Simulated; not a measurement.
For a tunnel junction or a leaky gate film, the slowest evanescent state at the electrodes' Fermi level sets the resistance.

The reference row is sapphire. The Fermi level is put at mid-gap. Of the planes computed for each crystal, the one with the slowest decay is listed. Wanted: the thickness for 4 decades of attenuation, and how many decades a 2.0 nm film gains over the reference.

Where the numbers come from: plane, in the cell as filed, gap, decay constant k, slowest state: r²SCAN, complex band structure, on cells taken as filed or relaxed beforehand. Planes are indexed in the primitive cells of the runs, which need not follow the conventional axes: (111) of Li2S and Li2Se is a (110) plane of the conventional cubic cell, (110) of β-Si3N4 is a pyramidal plane, oblique to the hexagonal axis, and (110) of BaS2 is a plane parallel to the twofold axis. For sapphire and RbLuO2, (001) is the basal plane; for La2S3 and K2Ni3S4 it is normal to the longest conventional axis.

Not checked to be the ambient phase: K2Ni3S4 (Fddd, oF72); BaS2 (C2/c, mS12); RbLuO2 (R-3m, hR4). Run without spin polarisation: K2Ni3S4 (Fddd, oF72). Cells under pressure at the level used (negative: too large): sapphire −7 GPa, RbLuO2 (R-3m, hR4) 2 GPa. Spin–orbit coupling is left out unless named; in separate runs it moves the gap by Li2Se −0.12 eV (r²SCAN); no shift is given for La2S3, BaS2 (C2/c, mS12), RbLuO2 (R-3m, hR4).

Model: decades per nm = 2k × 10 Å/ln 10 = 8.686 k; thickness = 4/(decades per nm); extra decades of a 2.0 nm film = 2.0 × (row − reference).

| crystal | plane, in the cell as filed | gap on the mesh (eV) | k at mid-gap (1/Å) | planes computed | slowest state | decades per nm | thickness (nm) | decades beyond the reference |
|---|---|---|---|---|---|---|---|---|
| La2S3 (Pnma) | (001) | 1.34 | 0.224 | 1 | at Γ | 1.946 | 2.06 | −2.9 |
| K2Ni3S4 (Fddd, oF72) | (001) | 1.03 | 0.321 | 1 | at Γ | 2.788 | 1.43 | −1.2 |
| BaS2 (C2/c, mS12) | (110) | 1.98 | 0.232 | 1 | off Γ | 2.015 | 1.99 | −2.8 |
| β-Si3N4 | (110) | 5.00 | 0.394 | 1 | off Γ | 3.422 | 1.17 | 0.1 |
| sapphire (α-Al2O3), reference | (001) | 6.77 | 0.391 | 3 | at Γ | 3.396 | 1.18 | 0.0 |
| RbLuO2 (R-3m, hR4) | (001) | 3.70 | 0.359 | 1 | at Γ | 5.301 | 0.75 | 3.8 |
| Li2Se (anti-fluorite) | (111) | 3.46 | 0.254 | 1 | at Γ | 2.206 | 1.81 | −2.4 |
| Li2S (anti-fluorite) | (111) | 3.87 | 0.305 | 2 | at Γ | 2.649 | 1.51 | −1.5 |

Q: In one row the value of «decades per nm» was worked out wrongly and carried along the row. Which row, and what follows once it is corrected?

A: The row of RbLuO2 (R-3m, hR4) shows 5.301. From its own inputs, decades per nm: 8.686 × 0.359 = 3.118. Carried on: thickness: 4/3.118 = 1.28 nm; decades beyond the reference: 2.0 × (3.118 − 3.396) = −0.6. The other rows agree with the rules.

With the correction: Ranking by decades per nm, highest first: β-Si3N4 (3.422 ± 0.21) ≈ sapphire (3.396 ± 0.20), RbLuO2 (R-3m, hR4) (3.118 ± 0.19), K2Ni3S4 (Fddd, oF72) (2.788 ± 0.17) ≈ Li2S (2.649 ± 0.16), Li2Se (2.206 ± 0.13), BaS2 (C2/c, mS12) (2.015 ± 0.12) ≈ La2S3 (1.946 ± 0.12). The ± follows from allowances picked for this note (decay constant k 6 %), carried to first order and added in quadrature; ≈ joins neighbours closer than their two ± added in quadrature. At the edge of that rule, so that a last digit could turn the call: sapphire and RbLuO2 (R-3m, hR4). On this figure 0 of 7 candidates do clearly better than the reference.

The gaps are the functional's own, as a rule smaller than measured ones, and k shrinks with them; planes not computed could decay more slowly; interface matching and symmetry filtering by the electrodes are not included. Where several phases of a formula are at hand, those over 0.1 eV/atom above the lowest were not drawn (by r²SCAN where it compared them, else by the largest value; a layered or molecular lowest phase counts only with a dispersion term); other phases could lie lower still. Crystals of Pb, Bi, Tl or Hg, those whose gap spin–orbit coupling moves by over 0.3 eV, and those of Te, I or Sb with no such test at hand were not drawn. Rows are perfect crystals in the structures named, stable or not; films, defects and interfaces will differ. Rows were sampled with a lean to familiar crystals, related or not, whatever their agreement with measurement; tables with many equal figures were not kept. Limits of the draw: gap over 1 eV, no van der Waals layered crystals (RbLuO2 and K2Ni3S4 have layers bound by alkali ions), primitive or conventional cells alone; no unfamiliar magnets, and cubic perovskites only if shown or known to be stable. As a rule kept out of such tables: 4f compounds, open-shell compounds run without a Hubbard term, cells found unstable in the tests at hand, cells close to a higher symmetry, and runs set to a pressure or over 12 % in volume from the crystal's fullest run.
